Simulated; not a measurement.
# How far is this Sb2As2C from the hull?

All numbers below come from DFT PBE, scalar-relativistic, plane waves, PAW. All cells share a 420 eV cutoff and Γ-centred k meshes spaced at most about 0.3 Å⁻¹ (about 0.25 or finer for metals, 2π included). No spin polarisation.

Formation energies are uncorrected and refer to the elements' standard structures at the same level.

Temperature and zero-point effects are left out. No dispersion correction is applied, so the spacing and binding between layers, chains or molecules are poorly described (Sb2As2C Immm). Spin–orbit coupling, which can matter for Sb, is left out. The reference forms of As and C are held partly by dispersion forces, which this level lacks.

The competitors are the elements and 1 reference phase of this chemical system (from databases or known types: SbAs), relaxed at the same level; other known phases may be missing.

The candidate was reached from: random cell.

```
Sb As C
1.0
    -1.60316    3.38186    5.04959
     1.60316   -3.38186    5.04959
     1.60316    3.38186   -5.04959
Sb As C
2 2 1
Direct
  0.24667 0.74667 0.50000
  0.75333 0.25333 0.50000
  0.22927 0.00000 0.22927
  0.77073 0.00000 0.77073
  0.50000 0.00000 0.50000
```

Question: Into what would it decompose?

Answer: Its formation energy is 0.852 eV/atom. The lowest competing mixture at this composition is this:

```json
{"phase": "C", "space group": "-", "source": "element", "share of atoms": "0.2000", "ΔE_f (eV/atom)": "-0.0002"}
{"phase": "SbAs", "space group": "R3m (No. 160)", "source": "Materials Project", "share of atoms": "0.8000", "ΔE_f (eV/atom)": "-0.010"}
```

The lowest database cell of C (-0.0002) lies slightly below the reference, hence the non-zero entry.

The mixture lies at -0.008 eV/atom, and the candidate lies 0.86 eV/atom above it. The candidate matches no cell in the subsets of the Crystallography Open Database and the Materials Project at hand. The margin is far too high for a likely synthesis.
